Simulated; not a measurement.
Input file:

```yaml
crystal:
  lattice:
    - [3.8507888, -0.047458, 0.0471079]
    - [-0.047458, 3.8920228, -0.0106975]
    - [0.0471079, -0.0106975, 3.9881058]
  atoms:
    - { symbol: Zn, position: [0.4935167095, 0.4889460154, 0.5126966581] }
    - { symbol: Ag, position: [0.0013033419, -0.0125809769, -0.0282673522] }
    - { symbol: F, position: [0.5330488432, 0.5205912596, 0.003840617] }
    - { symbol: F, position: [-0.0129383033, 0.4985398458, 0.5077506427] }
    - { symbol: F, position: [0.485066838, 0.0045012853, 0.5039820051] }
basis:
  ecutwfc: 420
kpoints:
  mp_grid: { grid: [8, 8, 8] }
hamiltonian:
  xc: pbesol
scf:
  occupations: { method: gaussian, width: 0.02 }
output:
  forces: true
  stress: true
  eigenvalues: true
  populations: true
```

It can be run as
```bash
dft run input.yaml --threads 1 --pin off --backend cpu --events-out ev --progress --plain --runs-dir out  # memory cap (--max-ram) not shown
```

These are results of DFT PBEsol, scalar-relativistic, plane waves, PAW, not measurements.

Abridged output (final results; tables in files aren't shown):

```
SCF 1 converged in 8 iterations: F = -13204.275300 eV  dr2 = 3.24e-8
SCF converged after 8 iterations
Free energy (F): -13204.275300 eV
Harris-Foulkes:  -13204.275300 eV  (|F-HF|=5.09e-9)
Internal energy: -13204.275300 eV  (E = F + TS)
E sigma→0 (E₀):  -13204.275300 eV
Fermi energy:    8.113551 eV
--- Per-component energies (eV) ---
  E_band       = -345.546626
  E_kinetic    = 1279.479870
  E_local      = -5694.268882  (includes V_loc(G=0)·N_el)
  E_nonlocal   = 937.012329
  E_hartree    = 2372.602372
  E_xc         = -550.547996
  E_vxc        = -585.093190  (∫ρ·V_xc dr)
  E_paw        = -6220.784789  (= ΣΔE_a)
  E_vpaw       = -1027.894052  (= ΣTr[D̂ρ^β])
  E_aug_tail   = 0.006043  (compensation charges beyond the density's cutoff)
  E_ewald      = -5329.021669
  E_core_change = 1.247422  (= ΣΔE_core)
  E_smearing   =  0.000000  (= −TS)
--- Forces (eV/Å), atoms counted from 1 ---
  atom   1  Zn    -0.43416539     0.72781167    -0.39191703
  atom   2  Ag    -0.03176397     0.02048343     0.13475642
  atom   3  F     -0.17747031    -0.00204300     0.34715705
  atom   4  F      0.74683656     0.03016309    -0.07287416
  atom   5  F     -0.10341397    -0.77638857    -0.01711617
--- Stress (GPa, compression-positive) ---
        8.879190       0.626534      -0.514283
        0.626534       8.042628       0.418382
       -0.514283       0.418382       4.588493
  P = ⅓ Tr σ = 7.1701 GPa (71.701 kbar)
--- Band table (eV; the first three rows and the last of 260) ---
  k-point 0: bands = ["-81.1005", "-44.6791", "-44.6771", "-44.6724", "-15.1452", "-14.2938", "-14.1350", "2.0536", "2.1179", "2.1599", "3.6977", "3.7263", "3.8192", "4.0184", "4.2285", "4.5144", "4.5763", "4.7509", "4.7838", "4.8990", "4.9547", "6.1060", "6.1249", "6.4101", "6.4148", "6.4744", "8.6427", "14.1219", "18.9278", "19.2486", "19.3979", "21.0086"]
  k-point 1: bands = ["-81.1005", "-44.6792", "-44.6771", "-44.6724", "-15.1185", "-14.2926", "-14.1532", "1.9964", "2.0792", "2.1448", "3.5452", "3.6905", "3.7486", "4.0060", "4.2107", "4.3913", "4.5457", "4.6067", "4.8149", "4.9050", "5.2182", "6.1418", "6.2300", "6.4457", "6.4973", "6.5275", "8.9862", "14.2486", "18.0485", "19.2267", "19.4593", "21.3290"]
  k-point 2: bands = ["-81.1005", "-44.6794", "-44.6772", "-44.6724", "-15.0486", "-14.2898", "-14.2023", "1.6969", "2.1249", "2.2016", "3.3063", "3.4367", "3.6514", "3.7563", "4.1399", "4.2161", "4.5059", "4.7018", "4.7912", "5.0711", "5.4739", "6.2286", "6.4530", "6.4608", "6.6805", "6.7100", "9.8373", "14.3790", "16.9670", "19.1246", "19.4260", "21.7013"]
  k-point 259: bands = ["-81.1004", "-44.6804", "-44.6782", "-44.6738", "-14.5295", "-14.4630", "-14.2573", "0.0334", "1.2524", "1.6089", "1.8273", "1.9770", "2.0436", "4.8998", "5.0148", "5.1020", "5.2184", "5.3036", "5.3429", "6.2512", "6.2780", "6.3162", "6.5422", "6.5797", "7.2608", "7.5844", "11.9167", "16.8796", "17.0940", "17.3541", "17.9113", "18.2112"]
--- Löwdin populations: 5 sites ---
  site symbol q [e]
     0     Zn     10.4502
     1     Ag     18.3018
     2      F      7.6813
     3      F      7.6845
     4      F      7.6837
  spilling = 0.003815 (of n_electrons = 52.000000)
```

Self-consistency was reached.

Cost: the PBEsol single point behind this (5 atoms in its input) took 63 s of wall time on one thread (processor not recorded). The program was a development build.
